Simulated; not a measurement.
Input file for the program:

Input:
```yaml
crystal:
  lattice:
    - [3.241453448, 0.0, 0.0]
    - [-1.620726724, 2.8071810311, 0.0]
    - [0.0, 0.0, 3.1940511369]
  atoms:
    - { symbol: Mo, position: [0.0, 0.0, 0.0] }
    - { symbol: P, position: [0.3333333333, 0.6666666667, 0.5] }
kpoints:
  mp_grid: { grid: [14, 14, 13] }
  band_path:
    path:
      - [[0.0, 0.0, 0.0], [0.5, 0.0, 0.0], [0.3333333333, 0.3333333333, 0.0], [0.0, 0.0, 0.0], [0.0, 0.0, 0.5], [0.5, 0.0, 0.5], [0.3333333333, 0.3333333333, 0.5], [0.0, 0.0, 0.5]]  # Γ-M-K-Γ-A-L-H-A
      - [[0.5, 0.0, 0.5], [0.5, 0.0, 0.0]]  # L-M
      - [[0.3333333333, 0.3333333333, 0.5], [0.3333333333, 0.3333333333, 0.0]]  # H-K
    npoints: 12
basis: { xc_grid: 2 }
hamiltonian:
  xc: pbe
  pseudopotentials: { paw: { folder: ./paw }, kind: paw }
scf:
  n_extra_bands: 8
  convergence: { dr2_threshold: 0.0000000001 }
  occupations: { method: gaussian, width: 0.05 }
checkpoint: { write: metal.run }
output:
  forces: true
  stress: true
  eigenvalues: true
  cutoff_correction: 700 eV
  dos:
    e_range: [-15.0, 12.0]
    de: 0.05
    nscf_kmesh: { grid: [22, 22, 19] }
    projected: { site_lists: { cell: [Mo, P] } }
```

Output (shortened):

```
Pseudopotential: Mo, paw, valence charge 14
Pseudopotential: P, paw, valence charge 5
Functional definition: PBE
Crystal: 2 atoms, lattice volume = 29.064 Å³
Basis set: ecut = 420 eV, 575 PW (Γ), exchange–correlation on 48×48×48 points (8 copies of the dense FFT grid, shifted against one another)
Bands: 18, of which v1, the nominal top of the filled ones, is band 10 counted from 1 (9 counted from 0)
Symmetry: 12 space group operations
Space group: P-6m2 (ITA 187), of the structure as read, at distance tolerance 3.1e-5 Å
k-points: 168 of 2548 (time reversal used)
SCF iter   1: F=—  HF=-5714.077247 eV  |F-HF|=—  |Δ(HF+E_count)|=         —  Δρ=9.49e-2  dr2=3.84e0  ethr=3.10e-3  ⟨swp⟩=6.0  Hψ=17319  notcnv=0  defer=33
preconditioner: auto → none
SCF iter   2: F=—  HF=-5713.582275 eV  |F-HF|=—  |Δ(HF+E_count)|=   4.95e-1  Δρ=6.74e-2  dr2=2.00e0  ethr=3.10e-3  ⟨swp⟩=2.0  Hψ=5319  notcnv=0  defer=440
SCF iter   3: F=—  HF=-5713.101673 eV  |F-HF|=—  |Δ(HF+E_count)|=   4.81e-1  Δρ=5.38e-3  dr2=9.24e-3  ethr=3.10e-3  ⟨swp⟩=3.2  Hψ=5053  notcnv=0  defer=440
SCF iter   4: F=—  HF=-5713.101924 eV  |F-HF|=—  |Δ(HF+E_count)|=   2.50e-4  Δρ=9.12e-4  dr2=1.45e-4  ethr=4.87e-5  ⟨swp⟩=2.1  Hψ=5172  notcnv=0  defer=446
SCF iter   5: F=—  HF=-5713.101968 eV  |F-HF|=—  |Δ(HF+E_count)|=   4.40e-5  Δρ=2.07e-4  dr2=6.03e-6  ethr=7.61e-7  ⟨swp⟩=2.7  Hψ=4080  notcnv=0  defer=446
SCF iter   6: F=—  HF=-5713.101972 eV  |F-HF|=—  |Δ(HF+E_count)|=   4.41e-6  Δρ=2.73e-5  dr2=9.03e-8  ethr=3.17e-8  ⟨swp⟩=2.1  Hψ=3562  notcnv=0  defer=446
SCF iter   7: F=—  HF=-5713.101972 eV  |F-HF|=—  |Δ(HF+E_count)|=   2.04e-7  Δρ=4.07e-6  dr2=2.01e-9  ethr=4.75e-10  ⟨swp⟩=2.4  Hψ=4044  notcnv=0  defer=446
SCF iter   8: F=-5713.101972 eV  HF=-5713.101972 eV  |F-HF|=1.46e-11  |Δ(HF+E_count)|=   1.60e-9  Δρ=4.29e-7  dr2=1.94e-11  ethr=1.00e-12  ⟨swp⟩=11.0  Hψ=14490  notcnv=0
SCF 1 converged in 8 iterations: F = -5713.101972 eV  dr2 = 1.94e-11
NSCF: frozen V_eff on 111 k-points
NSCF: frozen V_eff on 520 k-points
SCF converged after 8 iterations
Free energy (F): -5713.101972 eV
Harris-Foulkes:  -5713.101972 eV  (|F-HF|=1.46e-11)
Internal energy: -5713.100989 eV  (E = F + TS)
E sigma→0 (E₀):  -5713.101480 eV
Entropy (-TS):   -0.000983 eV (-0.492 meV/atom)
Estimated correction to a cutoff of 700 eV: -0.001330 eV
Fermi energy:    16.973037 eV
--- Per-component energies (eV) ---
  E_band       = -67.474074
  E_kinetic    = 495.376381
  E_local      = -1017.758831  (includes V_loc(G=0)·N_el)
  E_nonlocal   = 180.772398
  E_hartree    = 362.531176
  E_xc         = -251.007477
  E_vxc        = -283.343189  (∫ρ·V_xc dr)
  E_paw        = -3770.273849  (= ΣΔE_a)
  E_vpaw       = -167.583313  (= ΣTr[D̂ρ^β])
  E_aug_tail   = 0.000050  (compensation charges beyond the density's cutoff)
  E_ewald      = -1712.740837
  E_smearing   = -0.000983  (= −TS)
  E_closure    = 0.000000  (closes the sum)
  Σ components = -5713.101972   (vs F -5713.101972, Δ=0.00e0)
  [band-id]    e_kinetic+e_local+e_nonlocal+2·e_hartree+e_vxc+e_vpaw+e_augmentation_tail = -67.474152   (vs E_band -67.474074, Δ=-7.87e-5)
--- Forces (eV/Å), atoms counted from 1 ---
  atom   1  Mo     0.00000000     0.00000000     0.00000000
  atom   2  P      0.00000000     0.00000000     0.00000000
  max |Σ_I F_I| component: 1.48e-16 eV/Å
--- Stress (GPa, compression-positive) ---
        0.000260       0.000000       0.000000
        0.000000       0.000260       0.000000
        0.000000       0.000000       0.000296
  P = ⅓ Tr σ = 0.0003 GPa (0.003 kbar)
--- Band table (eV; the first three rows and the last of 168) ---
  k-point 0: bands = ["-44.2241", "-18.3614", "-18.1679", "-18.1679", "3.1417", "12.8823", "13.6925", "13.6925", "16.3152", "17.2518", "17.2518", "21.0524", "21.0524", "22.4545", "25.8591", "25.8591", "25.8867", "30.5364"]
  k-point 1: bands = ["-44.2229", "-18.3782", "-18.1664", "-18.1664", "3.2370", "12.7649", "13.7375", "13.7375", "16.2634", "17.0058", "17.0058", "21.2466", "21.2466", "22.5393", "25.7551", "25.7551", "26.2639", "30.8550"]
  k-point 2: bands = ["-44.2198", "-18.4246", "-18.1624", "-18.1624", "3.5150", "12.3543", "13.8651", "13.8651", "16.2788", "16.4646", "16.4646", "21.4834", "21.4834", "22.7706", "25.7882", "25.7882", "27.2472", "31.5948"]
  k-point 167: bands = ["-44.1719", "-18.5642", "-18.3783", "-18.3249", "6.1887", "10.2620", "11.3179", "13.6716", "15.6673", "18.5278", "20.1495", "20.7335", "21.3530", "21.9620", "22.8126", "27.0885", "28.5597", "31.7880"]
```

Cost: roughly 17 core-seconds on shared cores.

The cell was relaxed with PBE under the symmetry of its start. The run is not spin-polarised. Scalar-relativistic: spin–orbit coupling is off unless named, which matters more the heavier the elements.

Potentials: the earlier of the program's two PAW sets.

The program is a plane-wave DFT code.
